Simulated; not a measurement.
Monolayer Hf2CO2 (M2XT2 MXene (fcc sites)-type, P-3m1 in the vacuum cell, 5 atoms) under equal strain ε along x and y, atoms relaxed, the unnamed program at the r²SCAN+D4 level (PAW). Strained cells keep size and symmetry, so buckling is not allowed; words on stability below refer to the unstrained layer.

```tsv
ε (%)	tension xx (N/m)	gap on the k-mesh (eV)
-4	-17.67	0.85
-2	-8.23	1.08
0	0.00	1.27
2	7.12	1.43
4	?	?
```

Question: Fit the shown tensions and predict the withheld one.

Answer: A parabola gives σ = 0.02 + 384.0ε + (-1450)ε² N/m, whose slope estimates C11 + C12. At ε = 0.04 that is 13.06 N/m. The run itself gave 13.22 N/m.

Question: Do the same for the gap, with a straight line.

Answer: E_g = 1.25 + (9.65)ε eV gives 1.64 eV. The run gave 1.55 eV, so a line does not hold over the range.

The layer was typed in or built on a layer type; whether it exists free-standing was not checked. The cell was relaxed with r²SCAN+D4 under the symmetry of its start; its stability against distortions is not shown here. The run is not spin-polarised. Scalar-relativistic: spin–orbit coupling is off unless named, which matters more the heavier the elements.

Potentials: the later of the program's two PAW sets.
